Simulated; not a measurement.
Starting cell, ZrN (rock salt):

```
CELL_PARAMETERS angstrom
      0.00000     2.29309     2.29309
      2.29309     0.00000     2.29309
      2.29309     2.29309     0.00000
ATOMIC_POSITIONS crystal
  N  0.00000 0.00000 0.00000
  Zr 0.50000 0.50000 0.50000
```

Scan: atom 2 (Zr, nearest neighbour N at 2.293 Å; its periodic images, 3.2 Å or more away, move with it) is displaced along Cartesian z, direction (0.000, 0.000, 1.000) in Cartesian axes, by s. The other atoms stay.

All values below come from r2SCAN (plane waves to 500 eV, PAW, scalar-relativistic). k mesh 14×14×14 (Γ-centred), Fermi-Dirac smearing 0.05 eV. The energy includes the smearing's −TS. Stress and pressure are positive under compression. Left out: 4 of 11 points, with atoms too close for the PAW data. With partly filled bands, energies and forces of such displacements shift with the k mesh and the smearing. F∥ is the force on the atom along that direction. ZrN is run without spin polarisation. ZrN was relaxed with its symmetry unable to fall. The zero of ΔE is the undisplaced structure.

```tsv
s (Å)	ΔE (meV/cell)	F∥ (eV/Å)	P (GPa)
-0.414	998	5.315	21.5
-0.276	415	3.207	9.2
-0.138	101	1.473	2.2
0.000	0	0.000	0.0
0.138	101	-1.473	2.2
0.276	415	-3.207	9.2
0.414	998	-5.315	21.5
```

Derived quantities:

| Quantity | Result |
|---|---|
| Energy at s = 0.414 Å | 998 meV/cell |
| Force along the line at s = -0.414 Å | 5.32 eV/Å |
| Symmetry of the curve | even: the same for both signs |
| Shape of the curve | a single well with its minimum at or next to zero displacement |
| Force constant k = d²E/ds² at s = 0 (finite differences) | 10.4 eV/Å² |
| Harmonic estimate at the end of the scan | ½ks² = 888 meV/cell against the computed 998 meV/cell, so the well is stiffer than harmonic there |
| Zone-centre optical wavenumber from k | 482 cm⁻¹ |

The 11 points together took roughly 2.3 core-minutes.

(For displaced atoms, the force is minus the slope of the energy, and its curvature is a force constant, which sets phonon frequencies.)
